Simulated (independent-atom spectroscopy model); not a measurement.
# X-ray reflectivity of Al / ZnO / InP

Model calculation of the specular X-ray reflectivity by Parratt recursion with Névot-Croce roughness and Henke factors; no beam divergence or background; θ is the grazing angle of incidence, not 2θ. Photon energy 8047.8 eV; layers from the top.

```
layer  density (g/cm³)  thickness (nm)  roughness of its top (nm)
   Al             2.62            7.82                       0.49
  ZnO             5.32            54.2                       0.85
  InP             4.81       substrate                       0.33
```

```csv
θ (°),log₁₀ R
0.07,0.00
0.09,-0.01
0.11,-0.01
0.13,-0.01
0.15,-0.01
0.17,-0.01
0.19,-0.02
0.21,-0.02
0.23,-0.02
0.25,-0.03
0.27,-0.04
0.29,-0.07
0.31,-0.15
0.33,-1.00
0.35,-2.16
0.37,-1.90
0.39,-2.35
0.41,-2.57
0.43,-1.97
0.45,-2.25
0.47,-2.13
0.49,-1.95
0.51,-2.20
0.53,-2.14
0.55,-2.05
0.57,-2.28
0.59,-2.33
0.61,-2.23
0.63,-2.44
0.65,-2.62
0.67,-2.52
0.69,-2.67
0.71,-3.01
0.73,-2.95
0.75,-3.00
0.77,-3.47
0.79,-3.61
0.81,-3.50
0.83,-4.05
0.85,-4.63
0.87,-4.07
0.89,-4.72
0.91,-4.43
0.93,-3.91
0.95,-4.14
0.97,-4.17
0.99,-3.73
1.01,-3.75
1.03,-4.00
1.05,-3.78
1.07,-3.64
1.09,-3.84
1.11,-3.96
1.13,-3.75
1.15,-3.80
1.17,-4.09
1.19,-4.03
1.21,-3.92
1.23,-4.15
1.25,-4.43
```

The reflectivity stays below one half from 0.33° on. Away from its ends the grid shows 14 minima deeper than 0.02 in log₁₀ R, and log₁₀ R is -4.4 at 1.25°. Above the critical angle this step would barely resolve the fastest fringes.
